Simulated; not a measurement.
MnPt$_{3}$:
```xyz
4
Lattice="3.8732 0.0000 0.0000 0.0000 3.8732 0.0000 0.0000 0.0000 3.8732" Properties=species:S:1:pos:R:3 pbc="T T T"
Mn     0.0000     0.0000     0.0000
Pt     0.0000     1.9366     1.9366
Pt     1.9366     0.0000     1.9366
Pt     1.9366     1.9366     0.0000
```
The run started spin-polarised and ended ferromagnetic.

Relaxed with PBEsol. Special points in fractions of this cell's reciprocal vectors: Γ (0.000, 0.000, 0.000); X (0.000, 0.500, 0.000); M (0.500, 0.500, 0.000); R (0.500, 0.500, 0.500).

**Question.** List the band energies nearest the Fermi level at these points for the unnamed program at the PBEsol level (PAW).

**Answer.** In eV from the Fermi level; about four levels below and three above (degenerate sets whole), none deeper than 8.9 eV; points with the same levels are listed once.

```csv
k,below,above
Γ ↑,-0.37 -0.37 -0.15 -0.15 -0.15,0.11 0.59 0.59 0.59
X ↑,-1.81 -1.12 -0.80 -0.16,0.60 7.63 7.63
M ↑,-1.79 -1.65 -1.65 -1.60,0.78 1.59 2.00 2.00
R ↑,-0.41 -0.41 -0.41 -0.36 -0.36,0.13 0.13 0.13
Γ ↓,-2.78 -2.78 -2.78 -0.97 -0.97,0.24 0.73 0.73 0.73
X ↓,-2.02 -2.02 -1.88 -0.70,0.73 0.85 0.85
M ↓,-2.52 -2.52 -2.52 -1.67 -1.50 -1.32,1.19 1.19 1.44
R ↓,-0.52 -0.43 -0.43 -0.43,0.26 0.26 0.26
```

Space group Pm-3m (Cu3Au type). The workflow started from a Materials Project entry (that database holds measured and hypothetical structures alike); the Crystallography Open Database files this formula in space group No. 221, but the cells were not matched. Its standing as an ambient phase is unchecked. Symmetry was held in the PBEsol relaxation; whether a distortion lowers the energy is not shown. Spin order of the final state: ferromagnetic, chosen from 4 collinear starts compared on coarse meshes (ties went to the first, and starts can fall back to one state), not a proven ground state. Spin–orbit coupling is left out wherever it is not named.

Potentials: the later of the program's two PAW sets.
